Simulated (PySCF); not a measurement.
# Data sheet of C3H9Ga (SMILES [CH3][Ga]([CH3])[CH3])

**Molecular properties.** Dipole moment: 0.00 D (CAM-B3LYP/def2-TZVP, PySCF) [1]. Dipole moment: 0.00 D (HF/def2-TZVP, PySCF) [2]. Highest occupied level: -8.79 eV (CAM-B3LYP/def2-TZVP, PySCF) [1]. Highest occupied level: -10.34 eV (HF/def2-TZVP, PySCF) [2]. Mean static polarisability: 65.4 bohr³ (CAM-B3LYP/def2-TZVP, PySCF) [1]. Mean static polarisability: 61.4 bohr³ (HF/def2-TZVP, PySCF) [2]. Orbital gap: 9.16 eV (CAM-B3LYP/def2-TZVP, PySCF) [1]. Orbital gap: 12.68 eV (HF/def2-TZVP, PySCF) [2].

[1] gas phase, geometry PBE0-D3(BJ)/def2-SVP. [2] gas phase, geometry r2SCAN-D4/def2-SVP.

Each value carries the errors of the level beside it; levels differ from row to row.
